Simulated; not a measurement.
Here is the system:

BeO:
```cif
data_Be2O2
_chemical_formula_sum 'Be2 O2'
_space_group_name_H-M_alt 'P 1'
_space_group_IT_number 1
_cell_length_a 2.71164
_cell_length_b 2.71164
_cell_length_c 4.40419
_cell_angle_alpha 90.000
_cell_angle_beta 90.000
_cell_angle_gamma 120.000
loop_
_space_group_symop_operation_xyz
  'x, y, z'
loop_
_atom_site_label
_atom_site_type_symbol
_atom_site_fract_x
_atom_site_fract_y
_atom_site_fract_z
_atom_site_occupancy
Be1 Be 0.33333 0.66667 0.99986 1
Be2 Be 0.66667 0.33333 0.49986 1
O1 O 0.33333 0.66667 0.37764 1
O2 O 0.66667 0.33333 0.87764 1
```

This is the PBE-relaxed structure.

Task: All from the unnamed program at the PBE level (PAW), unless another level is named. Predict the band gap.

Result: 7.46 eV (direct).

Task: Give the electron effective mass.

Result: 0.53, 0.60, 0.60 mₑ (principal values).

Task: And the hole effective mass?

Result: 0.38, 3.4, 3.4 mₑ (principal values).

Task: What about the formation energy from the elements (no fitted shifts)?

Result: -2.72 eV/atom.

Task: Predict the valence-band maximum.

Result: at Γ.

Task: Predict the weight of the valence-edge state by species (Voronoi cells).

Result: O 90 %, Be 10 %.

Space group P6_3mc (wurtzite). Symmetry was held in the PBE relaxation. The references are the lowest solids computed at this level, not always the standard phases (solids in place of the gases).

Potentials: the earlier of the program's two PAW sets.
